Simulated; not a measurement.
# ³³S NMR of the central transition in H₁₂SO₃F₄

Cell: an entry of the Crystallography Open Database (COD), relaxed with PBE at fixed cell and then changed (atom 13 (O) replaced by S, ions relaxed).

Space group Pm (No. 6); a = 6.1950, b = 4.1720, c = 6.2100 Å.

| site | Wyckoff | site symmetry | x | y | z |
| --- | --- | --- | --- | --- | --- |
| H1 | 2c | 1 | 0.2842 | 0.2541 | 0.3987 |
| H2 | 2c | 1 | 0.7633 | 0.2053 | 0.0579 |
| H3 | 2c | 1 | 0.2366 | 0.7033 | 0.9118 |
| H4 | 2c | 1 | 0.7257 | 0.7958 | 0.6302 |
| H9 | 1b | m | 0.0141 | 0.5000 | 0.2629 |
| H10 | 1a | m | 0.5665 | 0.0000 | 0.1820 |
| H11 | 1b | m | 0.4522 | 0.5000 | 0.8249 |
| H12 | 1a | m | 0.9436 | 0.0000 | 0.7192 |
| S | 1b | m | 0.1355 | 0.5000 | 0.4571 |
| O14 | 1a | m | 0.6694 | 0.0000 | 0.0496 |
| O15 | 1b | m | 0.3291 | 0.5000 | 0.9384 |
| O16 | 1a | m | 0.8187 | 0.0000 | 0.6091 |
| F17 | 1a | m | 0.4364 | 0.0000 | 0.3615 |
| F18 | 1b | m | 0.8753 | 0.5000 | 0.0701 |
| F19 | 1a | m | 0.1271 | 0.0000 | 0.8672 |
| F20 | 1b | m | 0.6128 | 0.5000 | 0.6608 |

One atom of each set is listed.

Computed with an electronic-structure code: DFT, PBE, plane waves and PAW, scalar-relativistic, 420 eV cutoff, Γ-centred 4×5×4 k-points, Fermi–Dirac smearing 0.02 eV.

³³S has I = 3/2 and Q = -69.40 mb (Pyykkö 2018); at 21.1 T its Larmor frequency is ν₀ = 69.0 MHz. Only the quadrupole interaction is simulated: positions count from each site's isotropic chemical shift, and shift anisotropy, dipolar and J coupling are left out.

Problem. Simulate the second-order pattern (static powder, Gaussian broadening 30 kHz) of site S (3 H at 1.42–1.43 Å).

Solution. The calculation gives C_Q = 16.2 MHz and η = 0.17, so ν_Q = 8.10 MHz and the centre of gravity lies at -1389 ppm (-95.9 kHz).

```
offset (kHz)  height
      -404.6       0
      -384.0       8
      -363.4      38
      -342.9      58
      -322.3      65
      -301.7      74
      -281.1      91
      -260.5     100
      -239.9      83
      -219.3      69
      -198.7      62
      -178.1      57
      -157.6      54
      -137.0      52
      -116.4      50
       -95.8      49
       -75.2      48
       -54.6      48
       -34.0      48
       -13.4      47
         7.2      41
        27.7      39
        48.3      41
        68.9      44
        89.5      48
       110.1      55
       130.7      69
       151.3      92
       171.9      83
       192.5      44
       213.0       9
       233.6       0
```

At S V_zz stands upright on the plane through its three neighbours (within 2°).

At this cell the principal stresses reach 5 GPa in size with PBE, which can matter for small gradients.

Run time: the run behind this (20 atoms in its input) took 90 s (wall time) on one thread of Intel Xeon 6975P-C (Granite Rapids), with a peak memory of 0.56 GiB. Launch command: `dft run input.yaml --threads 1 --pin off --max-ram 3072MiB --backend cpu --events-out ev --progress --plain --runs-dir out`. The host was shared, so the time is rough. The program was a development build.
